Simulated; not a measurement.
# Notes on a calculation: antifluorite-structured Cm₂Ge

Computed with an electronic-structure code (plane waves, PAW, 420 eV cutoff): PBE+U (U_eff = 4 eV on Cm 5f), scalar-relativistic, collinear spin, Γ-centred 8×8×8 mesh, 0.05 eV Gaussian smearing. The datasets are the program's generated set soft_2.

The cell came from substitution into a structure type; whether the compound takes it is for experiment to say.

The start:

```cif
data_structure
_symmetry_space_group_name_H-M 'P 1'
_symmetry_Int_Tables_number 1
_cell_length_a 5.1051
_cell_length_b 5.1051
_cell_length_c 5.1051
_cell_angle_alpha 60.000
_cell_angle_beta 60.000
_cell_angle_gamma 60.000
_cell_volume 94.08
loop_
_atom_site_label
_atom_site_type_symbol
_atom_site_fract_x
_atom_site_fract_y
_atom_site_fract_z
_atom_site_occupancy
Cm1 Cm 0.25000 0.25000 0.25000 1
Cm2 Cm 0.75000 0.75000 0.75000 1
Ge1 Ge 0.00000 0.00000 0.00000 1
```

Starting moments (μB, in the order of the atoms): 7.0, 7.0, 0.0.

The first steps of the search for zero pressure:

```csv
run,level,k-mesh,kind,V (Å³/atom),P (GPa),gap on the mesh (eV),largest moment (μB)
1,PBE+U,4×4×4,fixed cell,31.36,-2.2,metal,7.22
```

(1) At which volume does PBE+U reach zero pressure?

Answer:

(1) 29.79 Å³/atom, about 5.0 % under the start.

The steps that followed:

```csv
run,level,k-mesh,kind,V (Å³/atom),P (GPa),E − E(final) (meV/atom),gap on the mesh (eV),largest moment (μB)
2,PBE+U,4×4×4,fixed cell,30.89,-1.5,–,metal,7.21
3,PBE+U,4×4×4,fixed cell,29.98,-0.3,–,metal,7.14
4,PBE+U,4×4×4,fixed cell,29.75,0.1,–,metal,7.14
5,PBE+U,8×8×8,fixed cell,29.75,0.1,0.0,metal,7.17
6,PBE+U,8×8×8,fixed cell,29.87,-0.1,0.0,metal,7.17
7,PBE+U,8×8×8,fixed cell,29.79,0.0,0.0,metal,7.17
```

Cell and atoms are those of this level's equilibrium.

The final structure (symmetry read at 0.01 Å). It takes space group Fm-3m (No. 225, cubic). The conventional cell has a = 7.097 Å, b = 7.097 Å, c = 7.097 Å, α = 90.00°, β = 90.00°, γ = 90.00°. Cm (site symmetry -43m) has 4 Ge at 3.07 Å as nearest neighbours. Ge (site symmetry m-3m) is surrounded by 8 Cm at 3.07 Å. (Neighbours are counted to 15 % beyond the shortest distance.)

- Of 4 converged starts of the open shells, 4 reached the lowest state found.
- Among 6 magnetic starts the lowest energy, to 0.5 meV/atom, came from: ferromagnetic; small parallel starting moments. The next state (antiferromagnetic, doubled cell, propagation vector (0, 0, 1/2)) lies 42.8 meV/atom higher.
- At the final geometry the gap, band path included, is zero (metallic) and the site spin moments are Cm 7.17; Ge -0.13 μB.
- The equation of state gives B0 = 53 GPa.
- The runs in the table took roughly 1.9 core-minutes.

Scalar-relativistic only: spin–orbit splittings of the heavy atoms' levels are missing. The run wasn't fully tested for a lower electronic state. Site moments are of spin, integrated over atomic spheres.
